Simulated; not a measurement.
An input:

Input:
```yaml
crystal:
  lattice:
    - [-1.8710051614, 1.8710051614, 1.9773741443]
    - [1.8710051614, -1.8710051614, 1.9773741443]
    - [1.8710051614, 1.8710051614, -1.9773741443]
  atoms:
    - { symbol: H, position: [0.9062010132, 0.9062010132, 0.0] }
    - { symbol: H, position: [0.0937989868, 0.0937989868, 0.0] }
kpoints:
  mp_grid: { grid: [10, 10, 10] }
hamiltonian:
  xc: r2scan
  dispersion: d4
  pseudopotentials: { kind: paw }
scf:
  occupations: { method: gaussian, width: 0.01 }
relax:
  f_tol: 0.01
  max_steps: 60
  cell: { stress_tol: 0.015 }
output: { eigenvalues: true }
```

Problem. How many symmetry operations and irreducible k-points will the run report?

Solution. 16 operations, 102 of 1000 k-points.

Problem. With a cutoff of 500 eV, how many plane waves at Γ?

Solution. 691.

It took roughly 50 core-seconds on shared server cores.

Space group I4/mmm. The workflow started from a Materials Project entry (that database holds measured and hypothetical structures alike); the Crystallography Open Database copy checked does not list it. It is not the usual solid phase (space group No. 194). The r²SCAN+D4 relaxation kept the symmetry of its start; its stability against distortions is not shown here. The substance is a gas or liquid at ambient conditions.

Potentials: the later of the program's two PAW sets.

The program is a plane-wave DFT code.
